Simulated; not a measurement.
## Is this Sb5Se stable against decomposition?

All numbers below come from DFT PBE, scalar-relativistic, plane waves, PAW. All cells share a 420 eV cutoff and Γ-centred k meshes spaced at most about 0.3 Å⁻¹ (about 0.25 or finer for metals, 2π included). No spin polarisation.

The zero of energy is the elements' standard structures at the same level; no fitted shifts are applied.

These are static total energies at zero pressure. No dispersion correction is applied, so the spacing and binding between layers, chains or molecules are poorly described (Sb2Se3 Pnma). Spin–orbit coupling, which can matter for Sb, is left out. The reference form of Se is held partly by dispersion forces, which this level lacks.

The competitors are the elements and 2 reference phases of this chemical system (from databases or known types: Sb2Se3, SbSe), relaxed at the same level; other known phases may be missing.

The candidate was reached from: MgAu5 type (P-62m).

```
Sb Se
1.0
     5.94703    0.00000    0.00000
    -2.97351    5.15028    0.00000
     0.00000    0.00000    5.21239
Sb Se
5 1
Cartesian
  0.0000 3.4335 2.6062
  -2.0829 3.6078 0.0000
  4.1659 0.0000 0.0000
  0.8906 1.5425 0.0000
  2.9735 1.7168 2.6062
  0.0000 0.0000 2.6062
```

Question: Where does it stand against these competitors?

Answer: Not stable. Its formation energy is 0.266 eV/atom. The lowest competing mixture at this composition is this:

```json
{"phase": "Sb", "space group": "-", "source": "element", "share of atoms": "0.7222", "ΔE_f (eV/atom)": "-0.0015"}
{"phase": "Sb2Se3", "space group": "Pnma (No. 62)", "source": "Materials Project", "share of atoms": "0.2778", "ΔE_f (eV/atom)": "-0.263"}
```

The lowest database cell of Sb (-0.0015) lies slightly below the reference, hence the non-zero entry.

The mixture lies at -0.074 eV/atom, and the candidate lies 0.34 eV/atom above it. The candidate matches no cell in the subsets of the Crystallography Open Database and the Materials Project at hand. A phase this far over the hull is unlikely to be made.
